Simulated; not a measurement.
SiO2:
```yaml
crystal:
  lattice:
    - [0.00000, 3.71490, 3.71490]
    - [3.71490, 0.00000, 3.71490]
    - [3.71490, 3.71490, 0.00000]
  atoms:
    - { symbol: Si, position: [0.75000, 0.75000, 0.75000] }
    - { symbol: Si, position: [0.50000, 0.50000, 0.50000] }
    - { symbol: O, position: [0.62500, 0.62500, 0.12500] }
    - { symbol: O, position: [0.62500, 0.12500, 0.62500] }
    - { symbol: O, position: [0.62500, 0.62500, 0.62500] }
    - { symbol: O, position: [0.12500, 0.62500, 0.62500] }
```

Relaxed with PBEsol. Special points in fractions of this cell's reciprocal vectors: Γ (0.000, 0.000, 0.000); X (0.500, 0.000, 0.500); U (0.625, 0.250, 0.625); K (0.375, 0.375, 0.750); L (0.500, 0.500, 0.500); W (0.500, 0.250, 0.750).

Task: List the band energies nearest the valence-band maximum at these points for PBEsol in a plane-wave PAW code.

Result: In eV from the valence-band maximum; about four levels below and three above (degenerate sets whole), none deeper than 8.9 eV; points with the same levels are listed once.

```tsv
k	below	above
Γ	-2.05 -2.05 -2.05 -0.01 -0.01 -0.01	5.49 8.57 8.57 8.57
X	-1.42 -1.42 -0.66 -0.66	8.34 8.34 10.44 10.44
U	-1.59 -1.22 -1.12 -0.50	8.56 8.67 8.99
L	-1.99 -1.99 -0.99 -0.99 0.00	7.55 8.23 8.58
W	-1.43 -1.43 -0.80 -0.80	8.81 8.81 9.29 9.29
```

Space group Fd-3m. This is a known high-temperature phase of the composition, computed here at zero pressure and temperature. Symmetry was held in the PBEsol relaxation. At this level the phase is dynamically unstable (imaginary phonons).

Potentials: the later of the program's two PAW sets.
